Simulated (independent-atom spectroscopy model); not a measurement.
# Angle-resolved photoemission from 15 nm Au on MgO

Calculated: angle-resolved photoelectron peak ratio of a uniform film on a substrate, with effective attenuation lengths from TPP-2M inelastic mean free paths (nominal band gaps) corrected for elastic scattering by the single-scattering albedo, Dirac-Hartree-Slater cross sections, magic-angle geometry in the dipole approximation. Angles are from the surface normal. Film Au (18.8 g/cm³) on MgO (3.58 g/cm³), photon energy 9251.7 eV, peaks Au 3p3/2 (film) and Mg 1s (substrate).

Attenuation lengths: 4.59 nm for the film peak in the film, 5.49 nm for the substrate peak in the film and 12.8 nm in the substrate.

The ratio is R = R∞·[1 − exp(−d/(L_f cos θ))]/exp(−d/(L_s cos θ)), with L_f and L_s the first two lengths and R∞ = 4.282 the ratio of the bulk signals, which holds the third.

| emission angle (°) | film/substrate ratio |
| --- | --- |
| 0 | 63.2 |
| 10 | 66.1 |
| 20 | 75.9 |
| 30 | 98.0 |
| 40 | 149 |
| 45 | 202 |
| 50 | 298 |
